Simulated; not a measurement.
SiCO4:
```yaml
crystal:
  lattice:
    - [-2.18879, 2.18879, 3.27458]
    - [2.18879, -2.18879, 3.27458]
    - [2.18879, 2.18879, -3.27458]
  atoms:
    - { symbol: Si, position: [0.00000, 0.00000, 0.00000] }
    - { symbol: C, position: [0.75000, 0.25000, 0.50000] }
    - { symbol: O, position: [0.41360, 0.27696, 0.42732] }
    - { symbol: O, position: [0.84964, 0.98627, 0.57268] }
    - { symbol: O, position: [0.72304, 0.15036, 0.13663] }
    - { symbol: O, position: [0.01373, 0.58640, 0.86337] }
```

Relaxed with PBEsol. Special points in fractions of this cell's reciprocal vectors: Γ (0.000, 0.000, 0.000); X (0.000, 0.000, 0.500); P (0.250, 0.250, 0.250); N (0.000, 0.500, 0.000); M (0.500, 0.500, -0.500); S (0.362, 0.638, -0.362); S0 (-0.362, 0.362, 0.362); R (-0.223, 0.223, 0.500); G (0.500, 0.500, -0.223).

Problem. List the band energies nearest the valence-band maximum at these points for the unnamed program at the PBEsol level (PAW).

Solution. In eV from the valence-band maximum; about four levels below and three above (degenerate sets whole), none deeper than 8.9 eV; points with the same levels are listed once.

```tsv
k	below	above
Γ	-1.15 -1.15 -0.94 -0.34 -0.34	6.96 8.29 10.32 10.32
X	-1.07 -0.37 -0.24 -0.19	8.87 9.02 9.29
P	-0.99 -0.56 -0.37 -0.22	8.90 9.04 9.11
N	-1.23 -0.88 -0.36 -0.04	8.29 9.39 9.67
M	-2.13 -2.13 -1.21 0.00 0.00	9.27 9.27 9.30
S	-1.33 -1.00 -0.17 -0.15	8.60 9.18 9.71
R	-1.16 -0.65 -0.26 -0.17	8.70 9.27 9.34
```

Space group I-4. The start of the workflow was typed in or built on a structure type; neither database checked (COD, Materials Project) lists it. Its standing as an ambient phase is unchecked. The PBEsol relaxation kept the symmetry of its start; of distortions, only those at the zone centre were tested.

Potentials: the earlier of the program's two PAW sets. The files were generated under PBE; for other functionals the program regenerates the frozen cores, and for LDA and PBEsol the local potential too.
